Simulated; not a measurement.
The relaxed structure here is a generated cell of W: the first start was made by placing the elements on the sites of a structure type, and the end was not matched to a known phase here, so it may be hypothetical. Known forms of W include space group No. 229.

A relaxed structure of W. Space group Pm-3m (No. 221), simple cubic type. Level of theory: r2SCAN (plane waves to 500 eV, PAW, scalar-relativistic).

```xyz
1
Lattice="2.6275 0.0000 0.0000 0.0000 2.6275 0.0000 0.0000 0.0000 2.6275" Properties=species:S:1:pos:R:3 pbc="T T T"
W      0.0000     0.0000     0.0000
```

Volume per atom: 18.14 Å³
Band gap: no gap (metallic)
Density of states at the Fermi level: about 1.1 states/eV/atom (0.05 eV Fermi–Dirac broadening, 18×18×18 k-mesh)
Shortest distances: W–W 2.63 Å
k-mesh: 18×18×18

Band energies at high-symmetry points (eV from the Fermi level; labels of this space group; no spin-orbit coupling), from −5 eV up to 4.6 eV:

```csv
point,energies
Γ,-4.72 -4.72
X,-3.69 -0.87 1.12 1.12
M,-3.13 1.92 1.92
R,-4.02 -4.02 -4.02
```

No spin polarisation in the result.

The run could not lower the symmetry of its start; a shaken copy of this end point relaxes with r2SCAN to Im-3m (No. 229), 1.56 eV/atom lower.
